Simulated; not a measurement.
NaY4Tl3 and its competing phases

All numbers below come from an electronic-structure code, DFT PBE, scalar-relativistic, plane waves, PAW. Settings: cutoff 420 eV, Γ-centred meshes spaced at most about 0.3 Å⁻¹, and about 0.25 Å⁻¹ or finer for metals (2π included), Gaussian smearing. No spin polarisation.

The zero of energy is the elements' standard structures at the same level; no fitted shifts are applied.

Temperature and zero-point effects are left out. These runs have no spin–orbit coupling, which can matter for Tl.

The competitors are the elements and 11 reference phases of this chemical system (from databases or known types, among them Na2Tl, Na3Tl, Na3Tl4, NaTl, NaTl3, Y3Tl, Y3Tl5, Y5Tl3), relaxed at the same level; other known phases may be missing.

The candidate was reached from: ordered superstructure of bcc.

```cif
data_structure
_symmetry_space_group_name_H-M 'P 1'
_symmetry_Int_Tables_number 1
_cell_length_a 6.6049
_cell_length_b 6.6049
_cell_length_c 6.6049
_cell_angle_alpha 109.471
_cell_angle_beta 109.471
_cell_angle_gamma 109.471
_cell_volume 221.81
loop_
_atom_site_label
_atom_site_type_symbol
_atom_site_fract_x
_atom_site_fract_y
_atom_site_fract_z
_atom_site_occupancy
Na1 Na 0.00000 0.00000 0.00000 1
Y1 Y 0.50000 0.00000 0.00000 1
Y2 Y 0.50000 0.50000 0.50000 1
Y3 Y 0.00000 0.00000 0.50000 1
Y4 Y 0.00000 0.50000 0.00000 1
Tl1 Tl 0.50000 0.00000 0.50000 1
Tl2 Tl 0.50000 0.50000 0.00000 1
Tl3 Tl 0.00000 0.50000 0.50000 1
```

**Question.** Where does it stand against these competitors?

**Answer.** Not stable. Its formation energy is -0.235 eV/atom. The lowest competing mixture at this composition is this:

```
phase         space group             source  share of atoms  ΔE_f (eV/atom)
   Na                   -            element          0.1250         -0.0014
  YTl     Pm-3m (No. 221)                COD          0.3750          -0.379
Y5Tl3  P6_3/mcm (No. 193)  Materials Project          0.5000          -0.358
```

The lowest database cell of Na (-0.0014) lies slightly below the reference, hence the non-zero entry.

The mixture lies at -0.321 eV/atom, and the candidate lies 86 meV/atom above it (87 meV/atom from unrounded values). The candidate matches no cell in the subsets of the Crystallography Open Database and the Materials Project at hand. It is metastable at best. Whether it is a true minimum wasn't tested by phonons.
